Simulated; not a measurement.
## Mg₄BrO₃ and its competing phases

Level of theory: DFT PBE, scalar-relativistic, plane waves, PAW. Settings: cutoff 420 eV, Γ-centred meshes spaced at most about 0.3 Å⁻¹, and about 0.25 Å⁻¹ or finer for metals (2π included), Gaussian smearing. No spin polarisation.

Energies over the elements count from the elements' standard structures at the same level (O₂ as a molecule), with no fitted energy shifts. The references include crystalline Br.

These are static total energies at zero pressure. Weakly bound directions are ill-defined at this level, which has no dispersion term (MgBr2 P-3m1). In Mg4BrO3 P-43m an odd number of electrons in the primitive cell allows no gap without spin; a larger cell or a magnetic state could open one. The reference form of Br is held partly by dispersion forces, which this level lacks.

The competitors are the elements and 4 reference phases of this chemical system (from databases or known types: MgBr2, MgBr2O6, MgO, MgO2), relaxed at the same level; other known phases may be missing.

The candidate was reached from: ordered mixture on the anion sites of zinc blende.

```
Mg Br O
1.0
     5.01343    0.00000    0.00000
     0.00000    5.01343    0.00000
     0.00000    0.00000    5.01343
Mg Br O
4 1 3
Direct
  0.79724 0.79724 0.79724
  0.79724 0.20276 0.20276
  0.20276 0.79724 0.20276
  0.20276 0.20276 0.79724
  0.50000 0.50000 0.50000
  0.00000 0.00000 0.50000
  0.00000 0.50000 0.00000
  0.50000 0.00000 0.00000
```

Q: Is it stable, and against what?

A: Not stable. Its formation energy is -1.971 eV/atom. The lowest competing mixture at this composition is this:

| phase | space group | source | share of atoms | ΔE_f (eV/atom) |
| --- | --- | --- | --- | --- |
| Mg | - | element | 0.0625 | -0.0019 |
| MgBr2 | P-3m1 (No. 164) | Materials Project | 0.1875 | -1.510 |
| MgO | Fm-3m (No. 225) | Materials Project | 0.7500 | -2.685 |

The lowest database cell of Mg (-0.0019) lies slightly below the reference, hence the non-zero entry.

The mixture lies at -2.297 eV/atom, and the candidate lies 0.33 eV/atom above it. The candidate matches no cell in the subsets of the Crystallography Open Database and the Materials Project at hand. A phase this far over the hull is unlikely to be made.
